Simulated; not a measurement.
The cell whose phonons are given is a generated cell of Cu: the first start was made by placing the elements on the sites of a structure type, and the end was not matched to a known phase here, so it may be hypothetical. Known forms of Cu include space group No. 225.

Phonons of a relaxed structure of Cu by density-functional perturbation theory (low response-accuracy setting, no LO–TO term) at Γ and zone-boundary points with q components 0 or ½ of the primitive reciprocal vectors. These are PBEsol (plane waves to 420 eV, PAW, scalar-relativistic) values and carry that method's errors. Γ-centred k-mesh 24×24×24, Fermi–Dirac smearing 0.05 eV. The values are rounded to 5 cm⁻¹; in metals and narrow-gap cells they move by 10 % and more with mesh and smearing.

```
Cu
1.0
   -1.41616     1.41616     1.41616
    1.41616    -1.41616     1.41616
    1.41616     1.41616    -1.41616
Cu
1
Direct
  0.00000   0.00000   0.00000
```

Space group Im-3m (No. 229), bcc (W type).

```
q            wavenumbers (cm⁻¹; i marks imaginary)
-----------  -------------------------------------
Γ                                           0 (×3)
N (½, 0, 0)                          10i, 180, 265
H (½, ½, ½)                               250 (×3)
```

Problem. What do these wavenumbers say about the structure?

Solution. The softest mode is slightly imaginary, 10i cm⁻¹, within the 15i cm⁻¹ that we allow for numerical noise: these data cannot settle whether this mode at N is stable. Nor do they show the structure to be stable otherwise: other wavevectors were not sampled, and calculations find bcc Cu unstable to a tetragonal shear towards fcc, which shows in long-wavelength modes and not at these points.

No spin polarisation in the result.
